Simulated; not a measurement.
CrAuO$_{2}$:
```xyz
8
Lattice="5.0159 0.0000 0.0000 0.0000 2.9781 0.0000 -1.5864 0.0000 6.1970" Properties=species:S:1:pos:R:3 pbc="T T T"
Cr     1.7147     0.0000     3.0985
Au     0.0000     0.0000     0.0000
O      3.4114     0.0000     4.1089
O      0.0181     0.0000     2.0881
Cr    -0.7932     1.4891     3.0985
Au     2.5079     1.4891     0.0000
O      0.9035     1.4891     4.1089
O      2.5260     1.4891     2.0881
```
The run is spin-polarised; directions of the spins, atom by atom: ↑ 0 0 0 ↓ 0 0 0.

Relaxed with PBEsol. Special points in fractions of this cell's reciprocal vectors: Γ (0.000, 0.000, 0.000); Z (0.000, 0.500, 0.000); D (0.000, 0.500, 0.500); B (0.000, 0.000, 0.500); A (-0.500, 0.000, 0.500); E (-0.500, 0.500, 0.500); C2 (-0.500, 0.500, 0.000); Y2 (-0.500, 0.000, 0.000).

Task: List the band energies nearest the valence-band maximum at these points for PBEsol in a plane-wave PAW code.

Result: In eV from the valence-band maximum; about four levels below and three above (degenerate sets whole), none deeper than 8.9 eV; points with the same levels are listed once.

```
k                       below           above
----  -----------------------  --------------
Γ ↑   -1.59 -1.03 -1.02 -0.40  0.80 1.69 1.75
Z ↑   -0.99 -0.74 -0.41 -0.32  1.56 1.67 1.96
D ↑   -1.04 -0.81 -0.69 -0.21  1.42 1.73 1.73
B ↑   -1.30 -1.07 -0.61 -0.22  1.31 1.66 1.95
A ↑   -2.23 -1.20 -0.60 -0.59  1.07 1.54 1.65
E ↑    -1.40 -0.72 -0.12 0.00  1.52 1.87 1.88
C2 ↑  -0.94 -0.70 -0.32 -0.31  1.17 1.58 2.06
Y2 ↑  -2.70 -1.33 -0.73 -0.53  0.69 1.09 1.65
```

Space group C2/m. The first step of the workflow began from a Materials Project structure, measured or hypothetical; the Crystallography Open Database copy checked does not list it. Whether it is the stable phase at ambient conditions was not checked. The cell lies within 0.15 Å of space group R-3m, so the lower symmetry may be a remainder of the relaxation or due to the spin order. The cell was relaxed with PBEsol under the symmetry of its start, as lowered by the spin order; its stability against distortions is not shown here. The final state is antiferromagnetic, chosen from 4 collinear starts compared on coarse meshes (ties went to the first, and starts can fall back to one state), not a proven ground state. No Hubbard U is applied. Point labels and valley counts follow the cell and symmetry of the run, lower than the named group. Spin–orbit coupling is left out wherever it is not named.

Potentials: the later of the program's two PAW sets.
